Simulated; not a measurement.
**NiPt₃ and its competing phases**

Level of theory: DFT PBE, scalar-relativistic, plane waves, PAW. All cells share a 420 eV cutoff and Γ-centred k meshes spaced at most about 0.3 Å⁻¹ (about 0.25 or finer for metals, 2π included). Spin is collinear in cells that carry moments; the others ran without spin or lost their moments.

The zero of energy is the elements' standard structures at the same level; no fitted shifts are applied.

All energies are static (0 K, no zero-point motion). Spin–orbit coupling, which can matter for Pt, is left out. Another magnetic order may lie lower.

The competitors are the elements and 3 reference phases of this chemical system (from databases or known types: Ni3Pt, NiPt, NiPt3), relaxed at the same level; other known phases may be missing.

The candidate was reached from: random cell.

```yaml
crystal:
  lattice:
    - [2.70056, 0.00000, 0.00000]
    - [-1.35028, 2.33875, 0.00000]
    - [0.00000, 0.00000, 9.61893]
  atoms:
    - { symbol: Ni, position: [0.00000, 0.00000, 0.00000] }
    - { symbol: Pt, position: [0.33333, 0.66667, 0.50000] }
    - { symbol: Pt, position: [0.33333, 0.66667, 0.77915] }
    - { symbol: Pt, position: [0.33333, 0.66667, 0.22085] }
```

Question: Is it stable, and against what?

Answer: Not the lowest form: another structure of the same formula lies lower. Its formation energy is 0.069 eV/atom. The lowest competing phase at this composition is this:

```
phase      space group             source  share of atoms  ΔE_f (eV/atom)
NiPt3  Pm-3m (No. 221)  Materials Project          1.0000          -0.063
```

The candidate lies 132 meV/atom above this phase. The candidate matches no cell in the subsets of the Crystallography Open Database and the Materials Project at hand. It is metastable at best. Whether it is a true minimum wasn't tested by phonons.
